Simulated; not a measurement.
**Frozen-phonon scan for ZrSiS (space group P4/nmm)**

Relaxed ZrSiS (space group P4/nmm):

```xyz
12
Lattice="6.9968 0.0000 0.0000 3.4984 3.4984 0.0000 0.0000 0.0000 7.9735" Properties=species:S:1:pos:R:3 pbc="T T T"
Zr     6.9968     1.7492     5.8095
Zr     3.4984     1.7492     5.8095
Zr     1.7492     0.0000     2.1641
Zr     5.2476     0.0000     2.1641
Si     0.0000     0.0000     0.0000
Si     3.4984     0.0000     0.0000
Si     8.7461     1.7492     0.0000
Si     5.2476     1.7492     0.0000
S      1.7492     0.0000     4.9459
S      5.2476     0.0000     4.9459
S      6.9968     1.7492     3.0277
S      3.4984     1.7492     3.0277
```

A phonon eigenvector at M = (0.5, 0.5, 0.0) is frozen into this cell: atom i moves by Q times the vector below, so Q is the largest atomic displacement, in Å. The cell is held. It is one choice among 2 degenerate patterns. (q is in reciprocal vectors of the primitive cell; the cell shown is doubled to hold the pattern.)

| atom | x | y | z |
|---|---|---|---|
| Zr1 | 0.995 | 0.101 | 0.000 |
| Zr2 | -0.995 | -0.101 | 0.000 |
| Zr3 | -0.101 | -0.995 | 0.000 |
| Zr4 | 0.101 | 0.995 | 0.000 |
| Si5 | 0.000 | 0.000 | -0.045 |
| Si6 | 0.000 | 0.000 | 0.045 |
| Si7 | 0.000 | 0.000 | 0.442 |
| Si8 | 0.000 | 0.000 | -0.442 |
| S9 | -0.084 | -0.829 | 0.000 |
| S10 | 0.084 | 0.829 | 0.000 |
| S11 | 0.829 | 0.084 | 0.000 |
| S12 | -0.829 | -0.084 | 0.000 |

Method: LDA (plane waves to 420 eV, PAW, scalar-relativistic). k mesh 13×13×6 (Γ-centred), Fermi-Dirac smearing 0.05 eV. E stands for the smeared free energy. Stress and pressure are positive under compression. With partly filled bands, energies and forces of such displacements shift with the k mesh and the smearing. The PAW data are the program's earlier set. ZrSiS is run without spin polarisation. ZrSiS was relaxed with its symmetry unable to fall. The zero of ΔE is the undisplaced structure.

| Q (Å) | ΔE (meV/cell) | P (GPa) | −dE/dQ from forces (eV/Å) |
|---|---|---|---|
| -0.180 | 775 | 0.6 | 8.585 |
| -0.150 | 539 | 0.4 | 7.174 |
| -0.120 | 345 | 0.3 | 5.747 |
| -0.090 | 194 | 0.1 | 4.311 |
| -0.060 | 86 | 0.1 | 2.874 |
| -0.030 | 22 | 0.0 | 1.437 |
| 0.000 | 0 | 0.0 | 0.000 |
| 0.030 | 22 | 0.0 | -1.437 |
| 0.060 | 86 | 0.1 | -2.874 |
| 0.090 | 194 | 0.1 | -4.311 |
| 0.120 | 345 | 0.3 | -5.747 |
| 0.150 | 539 | 0.4 | -7.174 |
| 0.180 | 775 | 0.6 | -8.585 |

Read from the data:

| Item | Value |
|---|---|
| Energy at Q = 0.180 Å | 775 meV/cell |
| Space group of the distorted cell | P2_12_12 (No. 18), lowered from P4/nmm |
| Symmetry of the curve | even: the same for both signs |
| Shape of the curve | a single well with its minimum at or next to zero displacement |
| Harmonic wavenumber from the curvature (finite differences) | 167 cm⁻¹ |
| Wavenumber by perturbation theory (DFPT, on another k mesh) | 167 cm⁻¹ |

(For displaced atoms, the force is minus the slope of the energy, and its curvature is a force constant, which sets phonon frequencies.)
